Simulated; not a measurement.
ZrRh₃ (I4/mmm) was relaxed and computed twice (plane waves, PAW), once with PBEsol and once with r²SCAN.

```
                                                                                             run 1                                               run 2
--------------------  ----------------------------------------------------------------------------  --------------------------------------------------
cell                  a = 3.9348 Å, b = 3.9348 Å, c = 7.7605 Å, α = 90.00°, β = 90.00°, γ = 90.00°  a = b = 3.9630 Å, c = 7.8005 Å, α = β = γ = 90.00°
ΔH_f (eV/atom)                                                                               -0.56                                               -0.60
B₀ by P(V) fit (GPa)                                                                           230                                                 221
```

Q: Which run used which functional?

A: Run 1 is PBEsol, run 2 is r²SCAN.

Constructed cells (a structure type filled with these elements, in neither database checked): ZrRh3, I4/mmm (Rh on 2b, Rh on 4d, Zr on 2a). All cells were relaxed under the symmetry of their starts (and spin orders); stability against distortions was not tested throughout. Named crystals with no word on spin ran without spin polarisation. Spin–orbit coupling is left out wherever it is not named.

Potentials: the earlier of the program's two PAW sets. The files were generated under PBE; for other functionals the program regenerates the frozen cores, and for LDA and PBEsol the local potential too.

The program is a plane-wave DFT code.

Formation energies count from the lowest solids of the elements computed at the same level, not from gases.
